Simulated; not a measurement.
Polymorphs of BaF2, each relaxed with DFT-LDA with PAW potentials:

A: P6_3/mmc
a = 4.3108 Å, b = 4.3108 Å, c = 5.7899 Å, α = 90.00°, β = 90.00°, γ = 120.00°

```tsv
atom	site	symmetry	x	y	z
Ba	2c	-6m2	0.3333	0.6667	0.2500
F	2a	-3m.	0.0000	0.0000	0.0000
F	2d	-6m2	0.6667	0.3333	0.2500
```

B: fluorite (Fm-3m)
a = b = c = 6.045 Å, α = β = γ = 90.00°

```csv
atom,site,symmetry,x,y,z
Ba,4a,m-3m,0.0000,0.0000,0.0000
F,8c,-43m,0.2500,0.2500,0.2500
```

Problem. Put the candidates in order of energy per atom at 0 K, lowest first, for LDA.

Solution. B (+0 meV/atom), A (+92 meV/atom)

Problem. Give each one's gap.

Solution. A 5.89 eV; B 6.76 eV.

Not the usual ambient phase: A. All cells were relaxed under the symmetry of their starts (and spin orders); stability against distortions was not tested throughout. Spin–orbit coupling is left out wherever it is not named.

Energies hold the estimated change up to a 700 eV cutoff; steps of a few meV lie near the error of the meshes.

Potentials: the later of the program's two PAW sets.
